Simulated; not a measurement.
Task: BaTiO₃ in space group Amm2 (No. 38; Ba on 2a, Ti on 2b, O on 4e, O on 2a) is relaxed with the unnamed program at the PBEsol level (PAW). What lattice parameters of the conventional cell result?

Result: a = 3.950 Å, b = 5.658 Å, c = 5.679 Å.

Task: Give the free coordinates with the occupied sites.

Result: In one choice of origin and axes:

```csv
atom,site,symmetry,x,y,z
Ba,2a,mm2,0.0000,0.0000,0.9962
Ti,2b,mm2,0.5000,0.5000,0.9835
O,4e,m..,0.5000,0.2455,0.2642
O,2a,mm2,0.0000,0.0000,0.5120
```

Task: Is it a metal or does it have a gap at this level?

Result: A gap of 2.15 eV, indirect.

This is a known low-temperature phase of the composition, computed here at zero pressure and temperature. The PBEsol relaxation kept the symmetry of its start; its stability against distortions is not shown here. The run is not spin-polarised. Scalar-relativistic: spin–orbit coupling is off unless named, which matters more the heavier the elements.

Potentials: the earlier of the program's two PAW sets. The files were generated under PBE; for other functionals the program regenerates the frozen cores, and for LDA and PBEsol the local potential too.
